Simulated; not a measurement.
### Question
ZrAl₃ in space group I4/mmm (No. 139; Zr on 4e, Al on 4c, Al on 4d, Al on 4e) is relaxed with DFT-PBEsol with PAW potentials. What lattice parameters of the conventional cell result?

### Answer
a = 3.986 Å, c = 17.175 Å.

### Question
Give the free coordinates with the occupied sites.

### Answer
In one choice of origin and axes:

| atom | site | symmetry | x | y | z |
|---|---|---|---|---|---|
| Zr | 4e | 4mm | 0.0000 | 0.0000 | 0.1188 |
| Al | 4c | mmm. | 0.0000 | 0.5000 | 0.0000 |
| Al | 4d | -4m2 | 0.0000 | 0.5000 | 0.2500 |
| Al | 4e | 4mm | 0.0000 | 0.0000 | 0.3746 |

The workflow started from a Materials Project entry (that database holds measured and hypothetical structures alike); the Crystallography Open Database files this formula in space group No. 139, but the cells were not matched. Whether it is the stable phase at ambient conditions was not checked. Symmetry was held in the PBEsol relaxation; whether a distortion lowers the energy is not shown. The run is not spin-polarised. Axis ratios of metals converge slowly with the k-mesh, so a and c are less sure than the volume.

Potentials: the earlier of the program's two PAW sets. The files were generated under PBE; for other functionals the program regenerates the frozen cores, and for LDA and PBEsol the local potential too.
